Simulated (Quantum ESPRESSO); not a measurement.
Field gradients of AlGaN2 from a PBE PAW density (pw.x of a modified build of Quantum ESPRESSO, JTH datasets) with the all-electron reconstruction of Petrilli and co-workers. The input of pw.x:

```
&CONTROL
  calculation = 'scf'
  prefix = 'x'
  pseudo_dir = './pseudo'
  outdir = './out'
  tprnfor = .true.
/
&SYSTEM
  ibrav = 0
  nat = 4
  ntyp = 3
  ecutwfc = 50
  ecutrho = 200
  occupations = 'fixed'
  nbnd = 17
/
&ELECTRONS
  conv_thr = 1e-11
/
ATOMIC_SPECIES
Al 26.982 Al.GGA_PBE-JTH.UPF
Ga 69.723 Ga.GGA_PBE-JTH.UPF
N 14.007 N.GGA_PBE-JTH.UPF
CELL_PARAMETERS angstrom
    3.145279834583     0.000000000000     0.000000000000
   -1.572639917291     2.723892238759     0.000000000000
    0.000000000000     0.000000000000     5.096890000000
ATOMIC_POSITIONS crystal
Al     0.000000000000     0.000000000000     0.999260000000
Ga     0.666666666667     0.333333333333     0.497170000000
N      0.666666666667     0.333333333333     0.111800000000
N      0.000000000000     0.000000000000     0.628160000000
K_POINTS automatic
8 8 5 0 0 0
```
The geometry is a computed Materials Project entry, not a measured one. It is AlGaN2 in P3m1; whether this form has been observed was not checked. Stability against distortions was not tested.

Vzz is the sum of three terms, each taken along its main axis: the smooth valence density, the ions (nucleus and frozen core) with the augmentation charges of all other spheres, and the all-electron minus smooth density in the atom's own sphere. The split hangs on the datasets.  Cores are frozen. Against all-electron runs on small test molecules, this scheme's |Vzz| missed by −7 % on Al, −8 % on Ga, under 1 % on N.

```csv
site,smooth valence density,ions and other spheres,own sphere,Vzz (a.u.)
Al (atom 1),-0.027,0.031,[?],[?]
Ga (atom 2),0.029,-0.028,[?],[?]
N1 (atom 3),0.019,0.064,[?],[?]
N2 (atom 4),-0.010,-0.057,[?],[?]
```

Task: What belongs in the gaps?

Result: 
- Al (atom 1), own sphere: 0.017
- Al (atom 1), Vzz (a.u.): 0.022
- Ga (atom 2), own sphere: 0.103
- Ga (atom 2), Vzz (a.u.): 0.104
- N1 (atom 3), own sphere: 0.104
- N1 (atom 3), Vzz (a.u.): 0.187
- N2 (atom 4), own sphere: -0.084
- N2 (atom 4), Vzz (a.u.): -0.152
